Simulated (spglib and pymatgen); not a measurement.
# CsCl in Fm-3m

Space group Fm-3m (No. 225); a = 7.0131 Å, b = 7.0131 Å, c = 7.0131 Å, α = 90.00°, β = 90.00°, γ = 90.00°

| atom | site | symmetry | x | y | z |
|---|---|---|---|---|---|
| Cs | 4a | m-3m | 0.0000 | 0.0000 | 0.0000 |
| Cl | 4b | m-3m | 0.5000 | 0.5000 | 0.5000 |

**Question.** Decompose the zone-centre vibrations into irreducible representations and say which are IR or Raman active.

**Answer.** Point group m-3m, 2 atoms in the primitive cell, 6 modes. Γ = 2T1u. Acoustic: T1u. IR active: T1u. Raman active: none. Silent: none. (Labels as in phonopy's character tables, standard setting.)

The structure is the DFT-relaxed one (GGA, GGA+U or r2SCAN) of Materials Project entry mp-573697. Analysis: spglib and pymatgen, 0.01 Å.
